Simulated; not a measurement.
**Sb2Ru: reading a single point**

```yaml
crystal:
  lattice:
    - [5.94188, 0.00000, 0.00000]
    - [0.00000, 6.70036, 0.00000]
    - [0.00000, 0.00000, 3.20644]
  atoms:
    - { symbol: Ru, position: [0.00000, 0.00000, 0.00000] }
    - { symbol: Ru, position: [0.50000, 0.50000, 0.50000] }
    - { symbol: Sb, position: [0.18045, 0.35889, 0.00000] }
    - { symbol: Sb, position: [0.81955, 0.64111, 0.00000] }
    - { symbol: Sb, position: [0.68045, 0.14111, 0.50000] }
    - { symbol: Sb, position: [0.31955, 0.85889, 0.50000] }
```

Level: PBE, spin-orbit coupling; 420 eV; 4×4×8 Γ-centred mesh; gaussian occupations (width 0.0181 eV); the program, fixed geometry.

The state carries no moments; the state need not be the lowest.

Problem. Is it stable against the elements?

Solution. -0.21 eV an atom against the elements' usual phases (free molecules for gases, crystals otherwise, with no correction for O₂ or N₂), so it is bound against them; other compounds may still compete. Relaxing would lower it.

Problem. Is there a gap?

Solution. Counting bands on this mesh leaves a gap of 0.08 eV, but it is narrow, so a finer mesh and a narrower smearing would have to settle it.

Problem. How is the charge shared?

Solution. Bader charges in e: Sb +0.21, Ru -0.42. In the mean Sb gives up most and Ru takes most.

Problem. Which atom feels the largest force, and which way?

Solution. The largest is on Sb3 (and as large on other atoms): 0.16 eV/Å, components (0.08, -0.13, 0.00). It makes 55° with the line to a nearest neighbour, Ru1 at 2.63 Å.

Problem. What does the stress say?

Solution. The pressure is 3.5 GPa (compression positive), so with the atoms held at these fractions the cell would first expand. The principal stresses 2.6, 3.4, 4.4 GPa differ, so its shape would change too.

Origin: a known structure type with other elements, at an estimated volume, so it need not be a known compound. Caveats: the gap is not wide against the smearing; the SCF threshold is loose for a stress.

Timing: the run behind this (6 atoms in its input) took 4.2 min of wall time on 2 threads (processor not recorded). The program was a development build.
